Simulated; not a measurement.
A starting guess for As:

```
CELL_PARAMETERS angstrom
      1.87819     1.08437     3.51474
     -1.87819     1.08437     3.51474
      0.00000    -2.16875     3.51474
ATOMIC_POSITIONS crystal
  As 0.22600 0.22600 0.22600
  As 0.77400 0.77400 0.77400
```

Question: What pressure and largest force component does PBE in a plane-wave PAW code find here?

Answer: 4.0 GPa and 0.44 eV/Å.

Question: Cell and atoms are relaxed under the start's symmetry. What changes?

Answer: The volume grows by 5.2 % and the energy changes by -14 meV/atom; space group R-3m. Structure at the end of this first relaxation, on a coarse k-mesh:
```
CELL_PARAMETERS angstrom
      1.90612     1.10050     3.59020
     -1.90612     1.10050     3.59020
      0.00000    -2.20099     3.59020
ATOMIC_POSITIONS crystal
  As 0.22644 0.22644 0.22644
  As 0.77356 0.77356 0.77356
```

The cell was relaxed with PBE under the symmetry of its start.

Potentials: the later of the program's two PAW sets.
